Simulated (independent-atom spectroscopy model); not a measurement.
# Pr₂Ti₂S₂O₅: ion backscattering

Material: Pr₂Ti₂S₂O₅, density 5.02 g/cm³ (from a cell in the Crystallography Open Database). Calculated for a thin film: kinematic factor at the mean atomic weight, Rutherford cross section in the laboratory frame with L'Ecuyer screening, area = atoms × cross section. Energy loss, isotope splitting and nuclear resonances are left out, resolution is ideal, and atoms about as light as the ion give no peak.

Conditions: 2 MeV ⁴He ions, scattering angle 170°.

| energy (keV) | assignment | relative intensity | kinematic factor | cross section (b/sr) |
| --- | --- | --- | --- | --- |
| 725 | O | 4.1 | 0.3625 | 0.0741 |
| 1215 | S | 7.2 | 0.6076 | 0.326 |
| 1434 | Ti | 13.9 | 0.7170 | 0.626 |
| 1787 | Pr | 100.0 | 0.8933 | 4.52 |

Question: How do the shares of the listed intensity compare with the atomic fractions?

Answer: Pr: 79.9 % of the intensity, 18.2 % of the atoms; Ti: 11.1 % of the intensity, 18.2 % of the atoms; S: 5.8 % of the intensity, 18.2 % of the atoms; O: 3.3 % of the intensity, 45.5 % of the atoms. The Rutherford cross section grows roughly as Z².
